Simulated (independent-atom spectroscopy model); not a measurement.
Model calculation of the angle-resolved photoelectron peak ratio of a uniform film on a substrate, with effective attenuation lengths from TPP-2M inelastic mean free paths (nominal band gaps) corrected for elastic scattering by the single-scattering albedo, Dirac-Hartree-Slater cross sections, magic-angle geometry in the dipole approximation. Angles are from the surface normal. Film WSe₂ (9.17 g/cm³) on Si (2.33 g/cm³), photon energy 5414.7 eV, peaks W 3d5/2 (film) and Si 1s (substrate).

Attenuation lengths: 4.29 nm for the film peak in the film, 4.26 nm for the substrate peak in the film and 6.42 nm in the substrate.

Question: The model is R = R∞·[1 − exp(−d/(L_f cos θ))]/exp(−d/(L_s cos θ)), with L_f and L_s the lengths of the film and substrate peaks in the film, and R∞ = 0.8033 the ratio of the two bulk signals. How thick is the film?

```tsv
emission angle (°)	film/substrate ratio
0	68.8
10	73.8
20	91.9
30	138
40	271
```

Answer: d = 19 nm. At normal emission 1 − exp(−d/L_f) = 0.988 and exp(−d/L_s) = 0.0115, which gives R ≈ 68.8.
